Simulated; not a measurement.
Polymorphs of B, each relaxed with PBE in a plane-wave PAW code:

A: I4_132, a = 4.653 Å, b = 4.653 Å, c = 4.653 Å, α = 90.00°, β = 90.00°, γ = 90.00°

B: simple rhombohedral (R-3m), a = b = 2.389 Å, c = 3.883 Å, α = β = 90.00°, γ = 120.00°

C: diamond (Fd-3m), a = 4.051 Å, b = 4.051 Å, c = 4.051 Å, α = 90.00°, β = 90.00°, γ = 90.00°

D: Cmce, a = 2.9385 Å, b = 5.3251 Å, c = 3.2628 Å, α = β = γ = 90.00°

Rank these by energy per atom at 0 K (lowest first), as PBE gives it.

D (+0 meV/atom), A (+394 meV/atom), C (+674 meV/atom), B (+758 meV/atom)

Give each one's gap.

A 1.48 eV; B no gap; C no gap; D no gap.

Typed or built starts, not in the databases checked: A; C; D. Not the usual ambient phase: A; B; C; D. All cells were relaxed under the symmetry of their starts (and spin orders); stability against distortions was not tested throughout.

Energies hold the estimated change up to a 700 eV cutoff; steps of a few meV lie near the error of the meshes.

Potentials: the later of the program's two PAW sets.
